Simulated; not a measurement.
Al$_{3}$V (I4/mmm), relaxed with PBE (plane waves, PAW): a = 3.7676 Å, b = 3.7676 Å, c = 8.3116 Å, α = 90.00°, β = 90.00°, γ = 90.00°.

ΔH_f (eV/atom): -0.28

**Question.** The same phase is relaxed and computed with r²SCAN in the same code. What are the cell and these values now?

**Answer.** a = b = 3.744 Å, c = 8.240 Å, α = β = γ = 90.00°.

* **ΔH_f (eV/atom)**: -0.34

Standing as an ambient phase not checked: Al3V, I4/mmm (Al on 2b, Al on 4d, V on 2a). Perhaps ordered models of mixed-site phases: Al3V, I4/mmm (Al on 2b, Al on 4d, V on 2a). All cells were relaxed under the symmetry of their starts (and spin orders); stability against distortions was not tested throughout. Rows with no word on spin ran without spin polarisation.

Potentials: the later of the program's two PAW sets.

The program is a plane-wave DFT code.

Formation energies count from the lowest solids of the elements computed at the same level, not from gases.
